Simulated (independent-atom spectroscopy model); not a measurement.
Model calculation of the refractive index n = 1 − δ + i β from Henke atomic scattering factors, independent atoms; the tables cover 30 eV to 30 keV.

The intended calculation: Sm₃BWO₉, density 7.232 g/cm³, photon energy 1486.7 eV.

Question: This was typed. What does the program do?

```yaml
formula: Sm3BWO9
density: 7.232   # g/cm3
photon_energy: 1.4867   # eV
```

Answer: It refuses the input: photon energy outside the tables. The energy was typed in keV where eV is read. The sound input gives δ = 4.241e-04 and β = 1.945e-04.
